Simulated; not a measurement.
Data:

Tl3GaF6:
```cif
data_F6GaTl3
_chemical_formula_sum 'Tl3 Ga1 F6'
_space_group_name_H-M_alt 'P 1'
_space_group_IT_number 1
_cell_length_a 6.32633
_cell_length_b 6.32633
_cell_length_c 6.32633
_cell_angle_alpha 60.000
_cell_angle_beta 60.000
_cell_angle_gamma 60.000
loop_
_space_group_symop_operation_xyz
  'x, y, z'
loop_
_atom_site_label
_atom_site_type_symbol
_atom_site_fract_x
_atom_site_fract_y
_atom_site_fract_z
_atom_site_occupancy
Tl1 Tl 0.25000 0.25000 0.25000 1
Tl2 Tl 0.75000 0.75000 0.75000 1
Tl3 Tl 0.50000 0.50000 0.50000 1
Ga1 Ga 0.00000 0.00000 0.00000 1
F1 F 0.78891 0.21109 0.21109 1
F2 F 0.21109 0.78891 0.78891 1
F3 F 0.21109 0.78891 0.21109 1
F4 F 0.78891 0.21109 0.78891 1
F5 F 0.21109 0.21109 0.78891 1
F6 F 0.78891 0.78891 0.21109 1
```

This is the r²SCAN+D4-relaxed structure.

Task: All from the unnamed program at the r²SCAN+D4 level (PAW), unless another level is named. Estimate the Bader charges.

Result: Tl +0.88 to +0.90, Ga +2.18, F -0.81 e.

Space group Fm-3m. The first step of the workflow began from a Materials Project structure, measured or hypothetical; the Crystallography Open Database copy checked does not list it. Whether it is the stable phase at ambient conditions was not checked. Symmetry was held in the r²SCAN+D4 relaxation; whether a distortion lowers the energy is not shown. Spin–orbit coupling is left out wherever it is not named.

Potentials: the later of the program's two PAW sets.
